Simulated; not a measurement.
## CmSe2 (fluorite structure)

The computed numbers are results of PBEsol, scalar-relativistic (collinear spin) in a plane-wave PAW code at 420 eV, 8×8×8 k-mesh, Gaussian smearing of 0.05 eV; PAW files: the program's generated set soft_2.

```yaml
crystal:
  lattice:
    - [0.00000, 3.38324, 3.38324]
    - [3.38324, 0.00000, 3.38324]
    - [3.38324, 3.38324, 0.00000]
  atoms:
    - { symbol: Cm, position: [0.00000, 0.00000, 0.00000] }
    - { symbol: Se, position: [0.25000, 0.25000, 0.25000] }
    - { symbol: Se, position: [0.75000, 0.75000, 0.75000] }
```

The start was a prototype's sites filled with these elements. The Crystallography Open Database lists the compound in space group P4/nmm, so this is a trial structure.

Magnetic state: ferromagnetic, site spin moments Cm 6.43; Se -0.26 μB.

Path: Γ–X–U | K–Γ–L–W–X, with Γ = (0.000, 0.000, 0.000), X = (0.500, 0.000, 0.500), U = (0.625, 0.250, 0.625), K = (0.375, 0.375, 0.750), L = (0.500, 0.500, 0.500), W = (0.500, 0.250, 0.750) in reciprocal vectors of the calculation's cell.

**Question.** Is it a metal or an insulator, and if it has a gap, where are the band edges on this path?

**Answer.** A metal: bands cross the Fermi level.

Levels between -4 and 4 eV from the Fermi level at the path's named points:
| point | spin | below E_F (eV) | above E_F (eV) |
| --- | --- | --- | --- |
| Γ | up | -3.63 -3.63 -3.63 -2.23 -2.23 -2.23 -1.94 -1.94 -1.94 -1.66 | 0.85 0.85 0.85 2.31 2.31 |
| Γ | down | -3.64 -3.64 -3.64 -0.33 -0.33 -0.33 | 1.80 1.80 1.80 1.88 2.43 2.43 2.43 3.02 3.02 |
| X | up | -3.01 -3.01 -2.22 -2.04 -1.96 -1.96 -1.88 -1.52 -1.52 -0.40 -0.40 | 1.71 1.80 3.85 |
| X | down | -2.78 -2.78 -0.39 -0.39 | 0.01 1.52 1.64 1.64 1.75 1.94 1.94 2.25 2.85 |
| U and K | up | -3.18 -2.86 -2.25 -2.15 -1.95 -1.95 -1.91 -1.79 -1.51 -0.95 -0.30 | 1.34 2.74 3.87 |
| U and K | down | -3.08 -2.60 -1.17 -0.48 -0.07 | 1.57 1.66 1.71 1.73 1.77 1.92 2.60 3.42 |
| L | up | -2.81 -2.81 -2.63 -2.45 -2.44 -2.44 -1.98 -1.96 -1.96 -1.93 -0.76 -0.54 -0.54 | 3.06 3.06 |
| L | down | -2.81 -2.81 -2.44 -2.00 -1.47 -1.47 | 1.47 1.67 1.67 1.80 2.10 2.11 2.11 3.91 3.91 |
| W | up | -3.64 -2.36 -2.36 -2.23 -1.94 -1.92 -1.92 -1.86 -1.24 -1.24 -0.28 | 1.53 3.16 3.64 |
| W | down | -3.61 -1.79 -1.79 -0.24 -0.12 | 1.57 1.68 1.68 1.78 1.82 1.82 2.67 |

Without a U the 5f levels of Cm lie too near the Fermi level, so their share of the states there, and what hangs on it, is overstated. Spin–orbit coupling, which matters for such heavy elements, is left out. The run wasn't fully tested for a lower electronic state. Site moments are of spin, integrated over atomic spheres. No antiparallel order was tried.

The run behind this (3 atoms in its input, 2 SCF iterations) took 14 s of wall time on 4 threads (processor not recorded). The program was a development build.
